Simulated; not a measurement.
Input file for the unnamed code:

Unnamed-code input:
```yaml
crystal:
  lattice:
    - [0.0, 2.5786938397, 2.5786938397]
    - [2.5786938397, 0.0, 2.5786938397]
    - [2.5786938397, 2.5786938397, 0.0]
  atoms:
    - { symbol: Ga, position: [0.0, 0.0, 0.0] }
    - { symbol: P, position: [0.5, 0.5, 0.5] }
kpoints:
  mp_grid: { grid: [14, 14, 14] }
  band_path:
    path:
      - [[0.0, 0.0, 0.0], [0.5, 0.0, 0.5], [0.625, 0.25, 0.625]]  # Γ-X-U
      - [[0.375, 0.375, 0.75], [0.0, 0.0, 0.0], [0.5, 0.5, 0.5], [0.5, 0.25, 0.75], [0.5, 0.0, 0.5]]  # K-Γ-L-W-X
    npoints: 18
basis: { xc_grid: 2 }
hamiltonian:
  xc: pbe
  pseudopotentials: { kind: paw }
scf:
  n_extra_bands: 8
  convergence: { dr2_threshold: 0.0000000001 }
  occupations: { method: gaussian, width: 0.05 }
checkpoint: { write: metal.run }
output:
  forces: true
  stress: true
  eigenvalues: true
  cutoff_correction: 700 eV
  dos:
    e_range: [-15.0, 12.0]
    de: 0.05
    nscf_kmesh: { grid: [21, 21, 21] }
    projected: { site_lists: { cell: [Ga, P] } }
```

Output (shortened):

```
Pseudopotentials: kind: paw
Pseudopotential: Ga, paw, valence charge 13
Pseudopotential: P, paw, valence charge 5
Functional definition: PBE
Crystal: 2 atoms, lattice volume = 34.295 Å³
Basis set: ecut = 420 eV, 645 PW (Γ), exchange–correlation on 50×50×50 points (8 copies of the dense FFT grid, shifted against one another)
Bands: 17, of which v1, the nominal top of the filled ones, is band 9 counted from 1 (8 counted from 0)
Symmetry: 48 space group operations
Space group: Fm-3m (ITA 225), of the structure as read, at distance tolerance 3.2e-5 Å
k-points: 104 of 2744
Initial wavefunctions: pseudopotential atomic-orbital guess
Eigensolver: davidson
Functional: x = pbe(κ = 0.804, μ = 0.2195149727645171), c = pbe(β = 0.06672455060314922)
SCF iter   1: F=—  HF=-4538.743582 eV  |F-HF|=—  |Δ(HF+E_count)|=         —  Δρ=1.23e-3  dr2=6.69e-4  ethr=1.77e-3  ⟨swp⟩=6.0  Hψ=10786  notcnv=0  defer=8
all-band conjugate gradients solve this SCF's bands
preconditioner: auto → none
SCF iter   2: F=—  HF=-4538.743269 eV  |F-HF|=—  |Δ(HF+E_count)|=   3.13e-4  Δρ=1.50e-3  dr2=4.18e-4  ethr=3.71e-6  ⟨swp⟩=2.1  Hψ=3631  notcnv=0  defer=131
SCF iter   3: F=—  HF=-4538.743098 eV  |F-HF|=—  |Δ(HF+E_count)|=   1.71e-4  Δρ=5.82e-4  dr2=6.55e-5  ethr=2.32e-6  ⟨swp⟩=2.0  Hψ=2076  notcnv=0  defer=131
SCF iter   4: F=—  HF=-4538.743132 eV  |F-HF|=—  |Δ(HF+E_count)|=   3.38e-5  Δρ=2.85e-4  dr2=1.56e-5  ethr=3.64e-7  ⟨swp⟩=2.0  Hψ=2442  notcnv=0  defer=131
SCF iter   5: F=—  HF=-4538.743120 eV  |F-HF|=—  |Δ(HF+E_count)|=   1.24e-5  Δρ=4.00e-5  dr2=5.65e-7  ethr=8.65e-8  ⟨swp⟩=2.0  Hψ=2142  notcnv=0  defer=131
SCF iter   6: F=—  HF=-4538.743121 eV  |F-HF|=—  |Δ(HF+E_count)|=   1.42e-6  Δρ=2.60e-5  dr2=1.20e-7  ethr=3.14e-9  ⟨swp⟩=2.9  Hψ=2454  notcnv=0  defer=131
SCF iter   7: F=—  HF=-4538.743121 eV  |F-HF|=—  |Δ(HF+E_count)|=   6.24e-8  Δρ=8.55e-6  dr2=1.20e-8  ethr=6.68e-10  ⟨swp⟩=2.0  Hψ=2053  notcnv=0  defer=131
SCF iter   8: F=—  HF=-4538.743121 eV  |F-HF|=—  |Δ(HF+E_count)|=   6.28e-9  Δρ=9.42e-7  dr2=1.44e-10  ethr=6.69e-11  ⟨swp⟩=2.0  Hψ=2144  notcnv=0  defer=131
SCF iter   9: F=-4538.743121 eV  HF=-4538.743121 eV  |F-HF|=3.64e-12  |Δ(HF+E_count)|=  6.55e-11  Δρ=1.02e-7  dr2=1.58e-12  ethr=1.00e-12  ⟨swp⟩=8.9  Hψ=8721  notcnv=0
SCF 1 converged in 9 iterations: F = -4538.743121 eV  dr2 = 1.58e-12
NSCF: frozen V_eff on 110 k-points
NSCF: frozen V_eff on 286 k-points
SCF converged after 9 iterations
Free energy (F): -4538.743121 eV
Harris-Foulkes:  -4538.743121 eV  (|F-HF|=3.64e-12)
Internal energy: -4538.742021 eV  (E = F + TS)
E sigma→0 (E₀):  -4538.742571 eV
Entropy (-TS):   -0.001100 eV (-0.550 meV/atom)
Estimated correction to a cutoff of 700 eV: -0.002289 eV
Fermi energy:    9.331274 eV
--- Per-component energies (eV) ---
  E_band       = -20.458895
  E_kinetic    = 184.999103
  E_local      = -1982.352637  (includes V_loc(G=0)·N_el)
  E_nonlocal   = 459.012520
  E_hartree    = 927.962929
  E_xc         = -130.165948
  E_vxc        = -118.293742  (∫ρ·V_xc dr)
  E_paw        = -2558.720577  (= ΣΔE_a)
  E_vpaw       = -419.749833  (= ΣTr[D̂ρ^β])
  E_aug_tail   = -0.000101  (compensation charges beyond the density's cutoff)
  E_ewald      = -1439.477311
  E_smearing   = -0.001100  (= −TS)
  E_closure    = 0.000000  (closes the sum)
  Σ components = -4538.743121   (vs F -4538.743121, Δ=0.00e0)
  [band-id]    e_kinetic+e_local+e_nonlocal+2·e_hartree+e_vxc+e_vpaw+e_augmentation_tail = -20.458832   (vs E_band -20.458895, Δ=6.29e-5)
--- Forces (eV/Å), atoms counted from 1 ---
  atom   1  Ga     0.00000000     0.00000000     0.00000000
  atom   2  P      0.00000000     0.00000000     0.00000000
  max |Σ_I F_I| component: 0.0 eV/Å
--- Stress (GPa, compression-positive) ---
        0.000020       0.000000       0.000000
        0.000000       0.000020       0.000000
        0.000000       0.000000       0.000020
  P = ⅓ Tr σ = 0.0000 GPa (0.000 kbar)
  The stress holds the Pulay correction. Without it, at fixed plane waves, as pw.x and ABINIT print it: P = -0.0469 GPa
  The stress includes an estimate of the error left by incomplete SCF convergence (largest component  0.0000 GPa; it does not cover the PAW one-centre terms).
--- Band table (eV; the first three rows and the last of 104) ---
  k-point 0: bands = ["-5.3826", "-5.3826", "-5.3598", "-5.3598", "-5.3598", "-3.8961", "9.2969", "9.2969", "9.2969", "10.7400", "16.3518", "16.3518", "16.3518", "17.9354", "17.9354", "17.9354", "19.1640"]
  k-point 1: bands = ["-5.3840", "-5.3840", "-5.3601", "-5.3580", "-5.3580", "-3.8196", "8.4459", "9.2890", "9.2890", "11.4117", "16.1009", "16.3807", "16.3807", "17.1535", "17.1535", "17.9008", "20.2215"]
  k-point 2: bands = ["-5.3885", "-5.3885", "-5.3611", "-5.3522", "-5.3522", "-3.5910", "7.0681", "9.2746", "9.2746", "12.2051", "15.6300", "15.6300", "15.7030", "17.1666", "17.1666", "17.8063", "21.8604"]
  k-point 103: bands = ["-5.5345", "-5.3846", "-5.3583", "-5.3360", "-5.2937", "0.1662", "3.6697", "4.3761", "5.0172", "11.4113", "14.3700", "15.8906", "17.6715", "21.2477", "22.0342", "24.0540", "25.2016"]
  band table: 17 of 17 bands, residual norms ≤ 1.0e-3 eV
```

Cost: roughly 12 core-seconds on shared cores.

The start of the workflow was typed in or built on a structure type; neither database checked (COD, Materials Project) lists it. It is not the phase usual at ambient conditions (space group No. 216). Symmetry was held in the PBE relaxation; whether a distortion lowers the energy is not shown. Spin–orbit coupling is left out wherever it is not named.

Potentials: the later of the program's two PAW sets.

The unnamed code is a plane-wave DFT program.
